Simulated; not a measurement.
Task: Monolayer NbAs₄Si₂ (MA2Z4 (prismatic core, outer Z over the empty site)-type, P-6m2 in the vacuum cell, 7 atoms) is relaxed with the unnamed program at the PBE level (PAW). What in-plane lattice and thickness result?

Result: a = 3.682 Å; 9.96 Å between the outermost nuclei.

Electronic character: metallic. Work function: 4.95 eV. Gap with spin–orbit coupling: none.

The layer was typed in or built on a layer type; whether it exists free-standing was not checked. The PBE relaxation kept the symmetry of its start; its stability against distortions is not shown here. The workflow began spin-polarised and lost its moments. The cell computed holds one Nb atom, so no antiferromagnetic order was within reach. Scalar-relativistic: spin–orbit coupling is off unless named, which matters more the heavier the elements.

Potentials: the later of the program's two PAW sets.
